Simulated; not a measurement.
# Convergence notes, G0W0 on CaTiN2 (ordering on wurtzite)

CaTiN2 as one 4-atom ordering (P3m1) on the wurtzite lattice, relaxed with r2SCAN; one-shot G0W0 without spin-orbit coupling. Values at 0 K without nuclear motion; spin polarisation is off, and the phase may be a hypothetical one.

```cif
data_structure
_symmetry_space_group_name_H-M 'P 1'
_symmetry_Int_Tables_number 1
_cell_length_a 3.4933
_cell_length_b 3.4933
_cell_length_c 5.6619
_cell_angle_alpha 90.000
_cell_angle_beta 90.000
_cell_angle_gamma 120.000
_cell_volume 59.84
loop_
_atom_site_label
_atom_site_type_symbol
_atom_site_fract_x
_atom_site_fract_y
_atom_site_fract_z
_atom_site_occupancy
Ca1 Ca 0.33333 0.66667 0.98727 1
Ti1 Ti 0.66667 0.33333 0.51391 1
N1 N 0.33333 0.66667 0.42461 1
N2 N 0.66667 0.33333 0.82420 1
```

Gaps are read over the mesh points alone. G0W0 here is at a finite number of bands, screening cutoff and k mesh, not at the basis limit.

| start | potentials | frequency model | mesh | empty bands | screening cutoff (eV) | Kohn-Sham gap (eV) | G0W0 gap (eV) | rough cost |
| --- | --- | --- | --- | --- | --- | --- | --- | --- |
| PBE | PAW | contour deformation | 6×6×2 | 97 | 80 | 1.67 | 2.94 | 110 core-seconds |
| PBE | PAW | contour deformation | 6×6×2 | 225 | 140 | 1.67 | 2.97 | 9 core-minutes |
| PBE | PAW | contour deformation | 6×6×2 | 413 | 210 | 1.67 | 3.01 | 40 core-minutes |
| PBE | PAW | contour deformation | 6×6×4 | 97 | 80 | 1.67 | 2.95 | 7 core-minutes |
| PBE | PAW | Godby-Needs pole | 6×6×2 | 225 | 140 | 1.67 | 2.97 | 11 core-minutes |
| PBE | norm-conserving | contour deformation | 6×6×2 | 225 | 140 | 1.66 | 2.98 | 20 core-minutes |
| LDA | PAW | contour deformation | 6×6×2 | 225 | 140 | 1.60 | 2.98 | 9 core-minutes |
| r2SCAN | PAW | contour deformation | 6×6×2 | 225 | 140 | 1.92 | 2.99 | 11 core-minutes |

G0W0 moves the gap on the mesh from 1.67 eV (PBE) to 3.01 eV (H to K). Renormalisation factors Z lie between 0.68 and 0.76.

Raising bands and cutoff together moves the gap by +0.03 eV (80 to 140 eV), then +0.04 eV (140 to 210 eV); the last step is still large, so the basis limit isn't reached. A 6×6×4 mesh in place of 6×6×2 changes the opening over PBE by 0.00 eV (the gap on the mesh by +0.01 eV). The Godby-Needs plasmon pole differs from contour deformation by 0.00 eV. Norm-conserving potentials (wave cutoff 1240 eV against 420 eV) shift the quasiparticle gap by +0.01 eV and the PBE gap by -0.01 eV. Starting from LDA (1.60 eV against PBE's 1.67 eV) gives 2.98 eV, +0.01 eV from G0W0@PBE at the same screening cutoff. Starting from r2SCAN (1.92 eV against PBE's 1.67 eV) gives 2.99 eV, +0.02 eV from G0W0@PBE at the same screening cutoff. r2SCAN runs take a wave cutoff of 500 eV.
